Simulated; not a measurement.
Input:

DyB2C2:
```xyz
10
Lattice="5.3384 0.0000 0.0000 0.0000 5.3384 0.0000 0.0000 0.0000 3.6494" Properties=species:S:1:pos:R:3 pbc="T T T"
Dy     2.6692     2.6692     0.0000
Dy     0.0000     0.0000     0.0000
B      3.4030     0.7338     1.8247
B      1.9354     4.6046     1.8247
B      4.6046     3.4030     1.8247
B      0.7338     1.9354     1.8247
C      3.5318     4.4758     1.8247
C      1.8066     0.8626     1.8247
C      0.8626     3.5318     1.8247
C      4.4758     1.8066     1.8247
```
The run started spin-polarised and ended ferromagnetic.

This is the r²SCAN-relaxed structure.

### Question
All from r²SCAN (plane waves, PAW), unless another level is named. Give the electronic character.

### Answer
metallic (no gap).

### Question
Next, the density of states at the Fermi level?

### Answer
0.48 states/eV per atom (mean over ±0.08 eV).

Space group P4/mbm. The first step of the workflow began from a Materials Project structure, measured or hypothetical; the Crystallography Open Database files this formula in space group No. 127, but the cells were not matched. Whether it is the stable phase at ambient conditions was not checked. The cell was relaxed with r²SCAN under the symmetry of its start; its stability against distortions is not shown here. Magnetic state: ferromagnetic, chosen from 2 collinear starts compared on coarse meshes (ties went to the first, and starts can fall back to one state), not a proven ground state. Caveat: open 4f shells can settle in a state that is not the lowest. Other orbital occupations within this spin state were not tried. No Hubbard U is applied. Spin–orbit coupling is left out wherever it is not named.

Potentials: the later of the program's two PAW sets.
